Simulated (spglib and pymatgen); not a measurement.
**AlV₂C: a form to analyse**

Space group P6₃/mmc (No. 194); a = b = 2.8876 Å, c = 13.1048 Å, α = β = 90.00°, γ = 120.00°

```tsv
atom	site	symmetry	x	y	z
Al	2c	-6m2	0.3333	0.6667	0.2500
V	4f	3m.	0.6667	0.3333	0.0864
C	2a	-3m.	0.0000	0.0000	0.0000
```

### Question
Which reflections appear in the electron diffraction pattern down [112]?

### Answer
one of each Friedel pair, out to 0.80 1/Å (kinematic intensities, thin crystal, no double diffraction; above 0.5 % of the strongest):

| hkl | g (1/Å) | d (Å) | I (%) |
|---|---|---|---|
| 1 -1 0 | 0.400 | 2.501 | 100 |
| 2 -2 0 | 0.800 | 1.250 | 23 |
| 2 0 -1 | 0.803 | 1.245 | 4.9 |
| 0 2 -1 | 0.803 | 1.245 | 4.9 |

The structure is the DFT-relaxed one (GGA, GGA+U or r2SCAN) of Materials Project entry mp-1025497. (spglib and pymatgen; tolerance 0.01 Å.)
